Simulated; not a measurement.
Si3N4:
Space group P31c (No. 159); a = b = 7.752 Å, c = 5.619 Å, α = β = 90.00°, γ = 120.00°

```json
[
 {"atom": "Si", "site": "6c", "symmetry": "1", "x": "0.0820", "y": "0.5696", "z": "0.1963"},
 {"atom": "Si", "site": "6c", "symmetry": "1", "x": "0.0863", "y": "0.2534", "z": "0.4885"},
 {"atom": "N", "site": "6c", "symmetry": "1", "x": "0.0455", "y": "0.6553", "z": "0.4690"},
 {"atom": "N", "site": "2a", "symmetry": "3..", "x": "0.0000", "y": "0.0000", "z": "0.4892"},
 {"atom": "N", "site": "6c", "symmetry": "1", "x": "0.0034", "y": "0.3182", "z": "0.2349"},
 {"atom": "N", "site": "2b", "symmetry": "3..", "x": "0.3333", "y": "0.6667", "z": "0.1407"}
]
```

Relaxed at zero pressure with plane-wave PAW r²SCAN.

Task: The volume is raised by 6 % and shape and atoms relax at that volume. What pressure results, and how do the axes share the change?

Result: -12.7 GPa; a 2.0 %, b 2.0 %, c 1.9 %; the energy rises by 26 meV/atom.

Task: The gap sampled on the k-mesh is 5.34 eV before. And after?

Result: 5.00 eV.

Task: Give the new structure.

Result: 
Space group P31c (No. 159); a = b = 7.907 Å, c = 5.725 Å, α = β = 90.00°, γ = 120.00°

```json
[
 {"atom": "Si", "site": "6c", "symmetry": "1", "x": "0.0826", "y": "0.5691", "z": "0.1983"},
 {"atom": "Si", "site": "6c", "symmetry": "1", "x": "0.0869", "y": "0.2531", "z": "0.4866"},
 {"atom": "N", "site": "6c", "symmetry": "1", "x": "0.0452", "y": "0.6543", "z": "0.4705"},
 {"atom": "N", "site": "2a", "symmetry": "3..", "x": "0.0000", "y": "0.0000", "z": "0.4866"},
 {"atom": "N", "site": "6c", "symmetry": "1", "x": "0.0077", "y": "0.3188", "z": "0.2311"},
 {"atom": "N", "site": "2b", "symmetry": "3..", "x": "0.3333", "y": "0.6667", "z": "0.1497"}
]
```

The phase is kept; no other phase was compared at this pressure.

The workflow started from a Materials Project entry (that database holds measured and hypothetical structures alike); the Crystallography Open Database files this formula in space group No. 159, but the cells were not matched. It is not the phase usual at ambient conditions (space group No. 176). The r²SCAN relaxation kept the symmetry of its start; whether a distortion lowers the energy is not shown.

Potentials: the earlier of the program's two PAW sets. The files were generated under PBE; for other functionals the program regenerates the frozen cores, and for LDA and PBEsol the local potential too.
